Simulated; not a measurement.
This input for GeAt2 (space group P-3m1, from a cell of GeI2) was spoiled on purpose:

```yaml
crystal:
  lattice:
    - [4.246037656067, 7.886734378544e-11, 0.0]
    - [-2.123018828102, 3.67717647554, 0.0]
    - [0.0, 0.0, 6.769558366]
  atoms:
    - { symbol: Ge, position: [0.0, 0.0, 0.0] }
    - { symbol: At, position: [0.3333333333333, 0.6666666666667, 0.2644028769] }
    - { symbol: At, position: [0.6666666666667, 0.3333333333333, 0.7355971231] }
basis:
  ecutwfc: "400 K"
  ecutrho_ratio: 5
kpoints:
  mp_grid: { grid: [6, 6, 4] }
hamiltonian:
  xc: lda
scf:
  occupations: { method: gaussian, width: 0.05 }
  max_iter: 80
output:
  forces: true
  stress: true
```

Launched as:
```sh
dft run input.yaml --threads 4 --pin off --max-ram 4096MiB --backend cpu --events-out ev --progress --plain --runs-dir out
```

Question: What is wrong with it?

Answer: A cutoff in the wrong unit. Against the sound input: basis.ecutwfc: 600 → "400 K" (the cap on iterations is only a precaution).

What the program printed:

```
Error: inconsistent input (basis.ecutwfc, kpoints): the smallest per-k basis holds n_pw = 0 plane waves (k-point 1, counted from 0 among those solved) but the deck needs at least 33 band(s) per channel, and no run solves more bands than the smallest per-k basis has plane waves; raise basis.ecutwfc until the smallest per-k basis, which caps the automatic band count, holds at least 33 plane waves
```

The input was refused before any iteration. Run time: 0.13 s on 4 threads of Arm Neoverse N1, on a shared host, peak memory 0.079 GiB. The run before the change (LDA, 600 eV, 6×6×4 mesh) gave:

```tsv
run	P (GPa)	gap on the mesh (eV)	cell moment (μB)	largest force component (eV/Å)
sound	0.0	1.00	–	0.000
```

The structure was built from a prototype; whether the compound forms in it isn't claimed.

Of that run: Semilocal functionals underestimate band gaps, commonly by a third or more. The cutoff lies a little under the one recommended for one of the datasets.
